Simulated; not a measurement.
## What DFT gives for Na3Cl

```yaml
crystal:
  lattice:
    - [5.28460, 0.04422, -0.04348]
    - [-2.60401, 4.57214, -0.00552]
    - [-0.07676, -0.05557, 9.19565]
  atoms:
    - { symbol: Cl, position: [0.30341, 0.62963, 0.23438] }
    - { symbol: Cl, position: [0.72419, 0.37115, 0.75140] }
    - { symbol: Na, position: [0.98294, 0.01295, 0.28858] }
    - { symbol: Na, position: [0.98314, 0.99167, 0.76766] }
    - { symbol: Na, position: [0.28536, 0.68632, 0.59865] }
    - { symbol: Na, position: [0.69243, 0.30652, 0.06881] }
    - { symbol: Na, position: [0.38518, 0.63782, 0.89933] }
    - { symbol: Na, position: [0.71689, 0.37926, 0.39734] }
```

Single point with LDA, no spin polarisation. Cutoff 420 eV, PAW datasets, 4×4×2 (shifted by 0.5, 0, 0.5 steps) k mesh, fermi-dirac filling (width 0.1 eV).

Task: What do density and ELF say about some of the short contacts?

Result: Na–Na at 2.84 Å: least valence density 0.05 e/Å³ and ELF 0.07 there. Cl–Na at 2.86 Å: least valence density 0.09 e/Å³ and ELF 0.03 there. Both are smooth PAW fields, read partly inside the augmentation spheres.

Task: Which atom feels the largest force, and which way?

Result: The largest is on Na7: 0.75 eV/Å, components (-0.11, -0.08, 0.74). It makes 159° with the line to a nearest neighbour, Na5 at 2.84 Å, pointing away from it.

Task: Metal or insulator?

Result: Counting bands on this mesh leaves a gap of 0.14 eV, but it is narrow, so a finer mesh and a narrower smearing would have to settle it.

Task: Is it stable against the elements?

Result: -0.60 eV an atom against the elements' usual phases (free molecules for gases, crystals otherwise, with no correction for O₂ or N₂), so it is bound against them; other compounds may still compete. Relaxing would lower it.

Task: Is the cell too large or too small?

Result: The pressure is 0.5 GPa (compression positive), so with the atoms held at these fractions the cell is close to zero pressure. The principal stresses -0.2, 0.6, 1.0 GPa differ, so its shape would change too.

Origin: a known structure type with other elements, at an estimated volume, so it need not be a known compound. Caveats: the k mesh is coarse if the cell is a metal; the gap is not wide against the smearing.

Cost: the run behind this (8 atoms in its input) took 17 s (wall time) on one thread (processor not recorded). The program was a development build.
